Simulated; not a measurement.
ZrW₂:
```
CELL_PARAMETERS angstrom
      0.00000     3.82707     3.82707
      3.82707     0.00000     3.82707
      3.82707     3.82707     0.00000
ATOMIC_POSITIONS crystal
  Zr 0.50000 0.50000 0.50000
  Zr 0.75000 0.75000 0.75000
  W  0.12500 0.12500 0.12500
  W  0.62500 0.12500 0.12500
  W  0.12500 0.12500 0.62500
  W  0.12500 0.62500 0.12500
```

Relaxed with PBE. Special points in fractions of this cell's reciprocal vectors: Γ (0.000, 0.000, 0.000); X (0.500, 0.000, 0.500); U (0.625, 0.250, 0.625); K (0.375, 0.375, 0.750); L (0.500, 0.500, 0.500); W (0.500, 0.250, 0.750).

### Question
List the band energies nearest the Fermi level at these points for DFT-PBE with PAW potentials.

### Answer
In eV from the Fermi level; about four levels below and three above (degenerate sets whole), none deeper than 8.9 eV; points with the same levels are listed once.

| k | below | above |
|---|---|---|
| Γ | -2.33 -2.33 -0.63 -0.63 | 0.12 0.12 0.12 |
| X | -1.21 -1.21 -0.31 -0.31 | 1.64 1.64 2.27 2.27 2.28 2.28 |
| U | -1.22 -0.78 -0.63 -0.19 | 0.33 1.02 1.11 |
| L | -1.25 -1.25 -1.13 -0.85 -0.85 | 1.40 1.40 1.65 1.65 |
| W | -0.78 -0.78 -0.17 -0.17 | 1.03 1.03 2.60 2.60 |

Space group Fd-3m (cubic Laves (MgCu2 type)). The workflow started from an entry of the Crystallography Open Database (COD). Its standing as an ambient phase is unchecked. The cell was relaxed with PBE under the symmetry of its start; its stability against distortions is not shown here. No spin polarisation was allowed. Spin–orbit coupling is left out wherever it is not named.

Potentials: the later of the program's two PAW sets.
